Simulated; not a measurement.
TiAs, first-principles data

TiAs:
```cif
data_AsTi
_chemical_formula_sum 'Ti1 As1'
_space_group_name_H-M_alt 'P 1'
_space_group_IT_number 1
_cell_length_a 3.15230
_cell_length_b 3.15230
_cell_length_c 3.15230
_cell_angle_alpha 90.000
_cell_angle_beta 90.000
_cell_angle_gamma 90.000
loop_
_space_group_symop_operation_xyz
  'x, y, z'
loop_
_atom_site_label
_atom_site_type_symbol
_atom_site_fract_x
_atom_site_fract_y
_atom_site_fract_z
_atom_site_occupancy
Ti1 Ti 0.00000 0.00000 0.00000 1
As1 As 0.50000 0.50000 0.50000 1
```

Space group Pm-3m (No. 221), CsCl type; conventional cell a = b = c = 3.152 Å, α = β = γ = 90.00°.

Method: PBEsol in a plane-wave PAW code. The cell and atoms are relaxed at this level. Other levels are named where they apply.

Cell and energy:

```json
{
  "volume_per_atom": "15.66 Å³",
  "density": "6.51 g/cm³",
  "Formation energy from the elements (no fitted shifts)": "-0.65 eV/atom"
}
```

Electronic structure:

```json
{
  "electronic_character": "metallic (no gap)",
  "Density of states at the Fermi level": "1.3 states/eV per atom (mean over ±0.08 eV)",
  "Gap with spin–orbit coupling": "none (metallic)"
}
```

Mechanics:

```json
{
  "Bulk modulus (Birch–Murnaghan fit)": "133 GPa",
  "Pressure derivative B′": "4.0",
  "Elastic constants (relaxed ions, GPa)": "C11 = 155, C12 = 121, C44 = -3.5",
  "mechanical_stability": "unstable (C has a negative eigenvalue)"
}
```

Phonons:

```json
{
 "highest_zone_centre_frequency": "187 cm^-1",
 "zone_centre_stability": "no imaginary mode at Γ"
}
```

The cell is a constructed one: a structure type filled with these elements; neither database checked (COD, Materials Project) lists it. COD files the formula under space group No. 194, so this cell is another polymorph or a model. Whether it is the stable phase at ambient conditions was not checked. The cell was relaxed with PBEsol under the symmetry of its start. The run is not spin-polarised. As this level gives no gap, shear constants depend on the k-mesh and smearing (Fermi–Dirac, 0.1 eV here). As this level gives no gap, phonon frequencies hold no LO–TO term and depend on the k-mesh and smearing (Fermi–Dirac, 0.1 eV here). The references are the lowest solids computed at this level, not always the standard phases. Spin–orbit coupling is left out wherever it is not named.

Potentials: the earlier of the program's two PAW sets. The files were generated under PBE; for other functionals the program regenerates the frozen cores, and for LDA and PBEsol the local potential too.
